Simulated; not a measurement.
Settings compared: Ba$_{2}$Tl$_{2}$Zn

Launch command:

```bash
dft run input.yaml --threads 1 --pin off --max-ram 2560MiB --backend cpu --events-out ev --progress --plain --runs-dir out
```

input.yaml:

```yaml
crystal:
  lattice:
    - [0.0, 0.0, 6.909738]
    - [6.98138, -3.547954, 3.454869]
    - [6.98138, 3.547954, -3.454869]
  atoms:
    - { symbol: Ba, position: [0.29327, 0.07086, 0.6574] }
    - { symbol: Ba, position: [0.70673, 0.92914, 0.3426] }
    - { symbol: Ba, position: [0.20673, 0.6574, 0.07086] }
    - { symbol: Ba, position: [0.79327, 0.3426, 0.92914] }
    - { symbol: Tl, position: [0.28871, 0.82502, 0.40244] }
    - { symbol: Tl, position: [0.71129, 0.17498, 0.59756] }
    - { symbol: Tl, position: [0.21129, 0.40244, 0.82502] }
    - { symbol: Tl, position: [0.78871, 0.59756, 0.17498] }
    - { symbol: Zn, position: [0.25, 0.5, 0.5] }
    - { symbol: Zn, position: [0.75, 0.5, 0.5] }
  symmetry: { tolerance: 0.0003 }
kpoints:
  mp_grid: { grid: [4, 4, 4], shift: [0, 0, 0] }
magnetization:
  spin_polarized: false
scf:
  occupations: { method: gaussian, width: 0.0233 }
hamiltonian:
  pseudopotentials: { kind: paw }
  xc: pbe
basis:
  ecutwfc: 420
output:
  forces: true
  stress: true
  eigenvalues: true
```

Origin of the cell: a known structure type with other elements, at an estimated volume, so it need not be a known compound.

Output of this run (shortened):

```
Pseudopotentials: kind: paw
Pseudopotential: Ba, paw, valence charge 10, recommended cutoff 420 eV (normal), Ba.paw
Pseudopotential: Tl, paw, valence charge 13, recommended cutoff 420 eV (normal), Tl.paw
Pseudopotential: Zn, paw, valence charge 12, recommended cutoff 420 eV (normal), Zn.paw
Functional definition: PBE
  exchange = pbe_x(kappa = kappa, mu = beta*pi^2/3)
  correlation = pbe_c(beta = beta)
Crystal: 10 atoms, lattice volume = 342.303 Å³
Basis set: ecut = 420 eV, 6699 PW (Γ), exchange–correlation on 96×120×120 points (8 copies of the dense FFT grid, shifted against one another)
Bands: 70, of which v1, the nominal top of the filled ones, is band 58 counted from 1 (57 counted from 0)
Symmetry: 8 space group operations
Space group: Ibam (ITA 72), of the structure as read, at distance tolerance 2.1e-3 Å
[… 7 lines left out …]
Initial density: superposition of atomic densities (neutral atoms: chi_scale 0, normalization atom), corrected by the library's trained network
Functional: x = pbe(κ = 0.804, μ = 0.219515), c = pbe(β = 0.066725)
SCF iter   1: F=—  HF=-76214.898059 eV  Δρ=1.61e-3  dr2=1.25e-2  defer=3
SCF iter   2: F=—  HF=-76214.890910 eV  Δρ=9.96e-4  dr2=4.47e-3  defer=72
SCF iter   3: F=—  HF=-76214.891475 eV  Δρ=3.63e-4  dr2=6.67e-4  defer=37
SCF iter   4: F=—  HF=-76214.891719 eV  Δρ=3.15e-4  dr2=2.02e-4  defer=37
SCF iter   5: F=—  HF=-76214.891649 eV  Δρ=9.23e-5  dr2=3.70e-5  defer=37
SCF iter   6: F=—  HF=-76214.891673 eV  Δρ=2.04e-5  dr2=2.92e-6  defer=37
SCF iter   7: F=—  HF=-76214.891675 eV  Δρ=7.04e-6  dr2=2.58e-7  defer=37
SCF iter   8: F=-76214.891675 eV  HF=-76214.891675 eV  Δρ=1.61e-6  dr2=1.37e-8
SCF 1 converged in 8 iterations: F = -76214.891675 eV  dr2 = 1.37e-8
SCF converged after 8 iterations
Free energy (F): -76214.891675 eV
Harris-Foulkes:  -76214.891675 eV  (|F-HF|=2.08e-9)
Internal energy: -76214.890495 eV  (E = F + TS)
E sigma→0 (E₀):  -76214.891085 eV
Entropy (-TS):   -0.001180 eV (-0.118 meV/atom)
Fermi energy:    8.659995 eV
--- Per-component energies (eV) ---
  E_band       = -207.522866
  E_kinetic    = 2281.538439
  E_local      = -10491.194983  (includes V_loc(G=0)·N_el)
  E_nonlocal   = 2713.604598
  E_hartree    = 4264.383011
  E_xc         = -1872.631444
  E_vxc        = -1219.968918  (∫ρ·V_xc dr)
  E_paw        = -65211.256914  (= ΣΔE_a)
  E_vpaw       = -2020.262536  (= ΣTr[D̂ρ^β])
  E_aug_tail   = -0.000578  (compensation charges beyond the density's cutoff)
  E_ewald      = -7899.332623
  E_smearing   = -0.001180  (= −TS)
  Σ components = -76214.891675   (vs F -76214.891675, Δ=0.00e0)
--- Forces (eV/Å), atoms counted from 1 ---
  atom   1  Ba    -0.353145     0.241409     0.000000
  atom   2  Ba     0.353145    -0.241409     0.000000
  atom   3  Ba    -0.353145    -0.241409     0.000000
[… 2 lines left out …]
  atom   6  Tl    -0.008996    -0.034271     0.000000
  atom   7  Tl     0.008996    -0.034271     0.000000
  atom   8  Tl    -0.008996     0.034271     0.000000
  atom   9  Zn     0.000000     0.000000     0.000000
  atom  10  Zn     0.000000     0.000000     0.000000
  max |Σ_I F_I| component: 5.55e-17 eV/Å
--- Stress (GPa, compression-positive) ---
        4.118398       0.000000       0.000000
        0.000000       4.034986       0.000000
        0.000000       0.000000       3.061762
  P = ⅓ Tr σ = 3.7384 GPa (37.384 kbar)
```

The same input was run again with these changes:

1. `accuracy` default → low; `kpoints.mp_grid.shift` [0, 0, 0] → [0.5, 0.5, 0.5]; `scf.eigensolver.kind` default → davidson; `basis.precision` default → f64
2. `hamiltonian.pseudopotentials` { kind: paw } → { kind: paw, source: jth }
3. `total_charge` default → -1
4. `kpoints.mp_grid.grid` [4, 4, 4] → [4, 3, 5]; `scf.max_iter` default → 100

```
 run        end  SCF iterations  P (GPa)  max force component (eV/Å)  moment (μB)  ΔE(σ→0) (meV/atom)
base  converged               8     3.74                       0.353            –                   0
   1  converged               8     3.81                       0.387            –                2.07
   2  converged              10     3.88                       0.370            –                   –
   3  converged               9        –                       0.321            –                   –
   4  converged               9     3.78                       0.354            –                3.71
```

Energies are compared only where functional, datasets, charge and starting cell are the same.

Not properties of the system: run 4 (a mesh that breaks the symmetry).

Caveats of the base run: no spin-orbit coupling, though heavy elements are present; the k mesh is coarse if the cell is a metal.

Run 1: the k mesh keeps only part of the crystal's symmetry.
Run 2: the cutoff lies below the datasets' advice.
Run 3: charged cell with a uniform background, whose pressure depends on convention; no moments, though an odd count or open d shells may carry them.
Run 4: the k mesh keeps only part of the crystal's symmetry.

The base run took 17 s on 1 thread of Intel(R) Xeon(R) 6975P-C (Granite Rapids), on a shared host, peak memory 0.91 GiB, from the program's own first density.
